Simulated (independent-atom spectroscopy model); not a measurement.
Simulated: angle-resolved photoelectron peak ratio of a uniform film on a substrate, with effective attenuation lengths from TPP-2M inelastic mean free paths (nominal band gaps) corrected for elastic scattering by the single-scattering albedo, Dirac-Hartree-Slater cross sections, magic-angle geometry in the dipole approximation. Angles are from the surface normal. Film Cu (7.97 g/cm³) on Al₂O₃ (3.95 g/cm³), photon energy 1486.7 eV, peaks Cu 2p3/2 (film) and O 1s (substrate).

Attenuation lengths: 0.795 nm for the film peak in the film, 1.24 nm for the substrate peak in the film and 2.06 nm in the substrate.

Task: The model is R = R∞·[1 − exp(−d/(L_f cos θ))]/exp(−d/(L_s cos θ)), with L_f and L_s the lengths of the film and substrate peaks in the film, and R∞ = 2.383 the ratio of the two bulk signals. How thick is the film?

| emission angle (°) | film/substrate ratio |
| --- | --- |
| 0 | 4.88 |
| 10 | 4.99 |
| 20 | 5.33 |
| 30 | 6.00 |
| 40 | 7.24 |
| 45 | 8.24 |
| 50 | 9.70 |
| 55 | 11.9 |

Result: d = 1.2 nm. At normal emission 1 − exp(−d/L_f) = 0.779 and exp(−d/L_s) = 0.380, which gives R ≈ 4.88.
